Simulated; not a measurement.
With r²SCAN (plane waves, PAW), CdS in the rock salt structure (Fm-3m) relaxes to a = 5.453 Å. Cd has 6 nearest neighbours from 2.73 Å (octahedral); S has 6 nearest neighbours from 2.73 Å (octahedral). Its formation energy from the elements is -0.73 eV/atom, with no fitted shifts.

The Kohn–Sham gap is 0.75 eV (indirect). The screened hybrid HSE06 puts the gap at 1.23 eV. Gap from r²SCAN with spin–orbit coupling: 0.74 eV. Electrons at the band edge weigh 0.19, 0.19, 0.40 mₑ (principal values).

The bulk modulus is 82.3 GPa. The relaxed-ion elastic constants in GPa are C11 = 137, C12 = 55.2, C44 = 37.3. The elastic constants imply a Debye temperature near 312 K. Perturbation theory gives ε∞ = 7.77. Letting the ions move raises it to ε0 = 29.0. Born charges are Cd +2.89, S -2.89 e. The phonon dispersion is stable (no imaginary branch). Without the LO–TO term the highest mode at Γ lies at 17.2 meV. Bader charges are Cd +1.03, S -1.03 e.

This is a known high-pressure phase of the composition, computed here at zero pressure and temperature. The cell was relaxed with r²SCAN under the symmetry of its start. The references are the lowest solids computed at this level, not always the standard phases. Scalar-relativistic: spin–orbit coupling is off unless named, which matters more the heavier the elements.

Potentials: the later of the program's two PAW sets.
